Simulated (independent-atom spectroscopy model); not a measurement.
X-ray reflectivity of SiC / WO₃ / MgO / Si

Model calculation of the specular X-ray reflectivity by Parratt recursion with Névot-Croce roughness and Henke factors; no beam divergence or background; θ is the grazing angle of incidence, not 2θ. Photon energy 8047.8 eV; layers from the top.

| layer | density (g/cm³) | thickness (nm) | roughness of its top (nm) |
| --- | --- | --- | --- |
| SiC | 2.77 | 22.1 | 0.31 |
| WO₃ | 6.5 | 33.8 | 0.21 |
| MgO | 3.56 | 9.88 | 0.81 |
| Si | 2.33 | substrate | 0.21 |

(θ (°), log₁₀ R): (0.060, 0.00), (0.070, 0.00), (0.080, -0.01), (0.090, -0.01), (0.100, -0.01), (0.110, -0.01), (0.120, -0.01), (0.130, -0.01), (0.140, -0.01), (0.150, -0.01), (0.160, -0.01), (0.170, -0.01), (0.180, -0.02), (0.190, -0.02), (0.200, -0.02), (0.210, -0.02), (0.220, -0.03), (0.230, -0.03), (0.240, -0.05), (0.250, -0.06), (0.260, -0.10), (0.270, -0.19), (0.280, -0.36), (0.290, -0.37), (0.300, -0.26), (0.310, -0.21), (0.320, -0.22), (0.330, -0.30), (0.340, -0.50), (0.350, -0.86), (0.360, -1.18), (0.370, -1.37), (0.380, -1.62), (0.390, -1.85), (0.400, -1.76), (0.410, -1.64), (0.420, -1.70), (0.430, -1.90), (0.440, -1.85), (0.450, -1.54), (0.460, -1.35), (0.470, -1.32), (0.480, -1.43), (0.490, -1.72), (0.500, -2.20), (0.510, -2.46), (0.520, -2.20), (0.530, -2.10), (0.540, -2.21), (0.550, -2.53)

The reflectivity stays below one half from 0.34° on. Away from its ends the grid shows 4 minima deeper than 0.02 in log₁₀ R, and log₁₀ R is -2.5 at 0.55°.
